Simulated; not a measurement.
In2O3:
```
CELL_PARAMETERS angstrom
      3.39669     0.00000     0.00000
     -1.69835     2.94162     0.00000
      0.00000     0.00000     5.96477
ATOMIC_POSITIONS crystal
  In 0.66667 0.33333 0.76208
  In 0.33333 0.66667 0.23792
  O  0.66667 0.33333 0.34771
  O  0.33333 0.66667 0.65229
  O  0.00000 0.00000 0.00000
```

Tensor components refer to the Cartesian frame of this cell.

### Question
Give the high-frequency dielectric tensor and the Born effective charge tensors of the independent atoms from DFPT, plane-wave PAW LDA.

### Answer

ε∞:
```
5.66  0.00  0.00
0.00  5.66  0.00
0.00  0.00  5.82
```
Z* of atom 1 (In), rows: field, columns: displacement, in e:
```
3.46  0.00  0.00
0.00  3.46  0.00
0.00  0.00  3.34
```
Z* of atom 3 (O), rows: field, columns: displacement, in e:
```
-2.17   0.00   0.00
 0.00  -2.17   0.00
 0.00   0.00  -2.20
```
Z* of atom 5 (O), rows: field, columns: displacement, in e:
```
-2.59   0.00   0.00
 0.00  -2.59   0.00
 0.00   0.00  -2.28
```

Space group P-3m1 (La2O3 or Ni2Al3 type). The start of the workflow was typed in or built on a structure type; neither database checked (COD, Materials Project) lists it. It is not the phase usual at ambient conditions (space group No. 206). The LDA relaxation kept the symmetry of its start; whether a distortion lowers the energy is not shown. The volume moved by -27 % from the start of the relaxation. A crystal of weakly bound layers computed without a dispersion correction: the cell and the soft elastic constants depend strongly on that. Scalar-relativistic: spin–orbit coupling is off unless named, which matters more the heavier the elements.

Potentials: the earlier of the program's two PAW sets. The files were generated under PBE; for other functionals the program regenerates the frozen cores, and for LDA and PBEsol the local potential too.
